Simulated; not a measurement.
CrS3Si:
```
CELL_PARAMETERS angstrom
      5.89454     0.00000     0.00000
     -2.94727     5.10482     0.00000
      0.00000     0.00000    33.00000
ATOMIC_POSITIONS crystal
  Si 0.00000 0.00000 0.53355
  Si 0.00000 0.00000 0.46645
  Cr 0.33333 0.66667 0.50000
  S  0.35749 0.35749 0.45274
  S  0.00000 0.64251 0.45274
  S  0.64251 0.00000 0.45274
  Cr 0.66667 0.33333 0.50000
  S  0.64251 0.64251 0.54726
  S  0.00000 0.35749 0.54726
  S  0.35749 0.00000 0.54726
```
The run is spin-polarised; directions of the spins, atom by atom: 0 0 ↑ 0 0 0 ↓ 0 0 0.
Free-standing layer in the xy plane with vacuum along z and no interaction between images.

Relaxed with PBE.

Problem. All from PBE in a plane-wave PAW code, unless another level is named. Give the hole effective mass, in the valley at K.

Solution. 1.3 mₑ.

Problem. Give the ionisation potential (Kohn–Sham).

Solution. 6.05 eV.

Problem. Give the band gap.

Solution. 1.57 eV (nearly direct: the direct gap is 1.59 eV).

Space group P-31m (CrSiTe3-type). The layer was typed in or built on a layer type; whether it exists free-standing was not checked. The PBE relaxation kept the symmetry of its start, as lowered by the spin order; its stability against distortions is not shown here. Magnetic state: antiferromagnetic, chosen from 4 collinear starts compared on coarse meshes (ties went to the first, and starts can fall back to one state), not a proven ground state. No Hubbard U is applied. Point labels and valley counts follow the cell and symmetry of the run, lower than the named group.

Potentials: the later of the program's two PAW sets.
